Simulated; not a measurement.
FeBiO3 in space group Cc (No. 9; Pearson symbol mS20), plane-wave PAW PBEsol, all energies at zero smearing, with the estimated change up to a 700 eV cutoff added, with one set of potentials and settings (totals compare only within such a set). Cell of 10 atoms (2 Bi, 2 Fe, 6 O): -36749.116 eV.

```tsv
element	reference phase	E (eV/atom)
Bi	R-3m, 2 atoms in the cell	-12244.4675
Fe	Im-3m, 1 atoms in the cell, spin-polarised	-4448.8575
O	C2/m, 4 atoms in the cell, spin-polarised	-558.3609
```

Formation energy per atom, worked out: (-36749.116 − 2×(-12244.4675) − 2×(-4448.8575) − 6×(-558.3609))/10 = -1.230 eV/atom (-119 kJ per mol of atoms), at 0 K, without zero-point energy or fitted corrections.

The start of the workflow was typed in or built on a structure type; neither database checked (COD, Materials Project) lists it. It is not the phase usual at ambient conditions (space group No. 161). Symmetry was held in the PBEsol relaxation, as lowered by the spin order; its stability against distortions is not shown here. Magnetic state: antiferromagnetic, chosen from 3 collinear starts compared on coarse meshes (ties went to the first, and starts can fall back to one state), not a proven ground state. No Hubbard U is applied. The references are the lowest solids computed at this level, not always the standard phases (solids in place of the gases). Scalar-relativistic: spin–orbit coupling is off unless named, which matters more the heavier the elements.

Potentials: the earlier of the program's two PAW sets. The files were generated under PBE; for other functionals the program regenerates the frozen cores, and for LDA and PBEsol the local potential too.
